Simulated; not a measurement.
With plane-wave PAW PBEsol, CoPtO₂ in the trigonal phase (R-3m; Pt on 3a, Co on 3b, O on 6c) relaxes to a = 2.809 Å, c = 17.711 Å. Pt has 2 nearest neighbours from 1.99 Å (linear); Co has 6 nearest neighbours from 1.89 Å (octahedral); O has 4 nearest neighbours from 1.89 Å (tetrahedral). Its formation energy from the elements is -0.88 eV/atom, with no fitted shifts.

Electronic character: metallic (no gap). Gap from PBEsol with spin–orbit coupling: none (metallic). The magnetic state found is non-magnetic (starting moments vanished).

An equation-of-state fit gives a bulk modulus of 259 GPa.

The PBEsol relaxation kept the symmetry of its start. The workflow began spin-polarised and lost its moments. The volume moved by -17 % from the start of the relaxation. No Hubbard U is applied. The compound may be a true metal, but semilocal functionals without U, or a wrong spin order, can also close a gap. The references are the lowest solids computed at this level, not always the standard phases (solids in place of the gases). Spin–orbit coupling is left out wherever it is not named.

Potentials: the later of the program's two PAW sets.
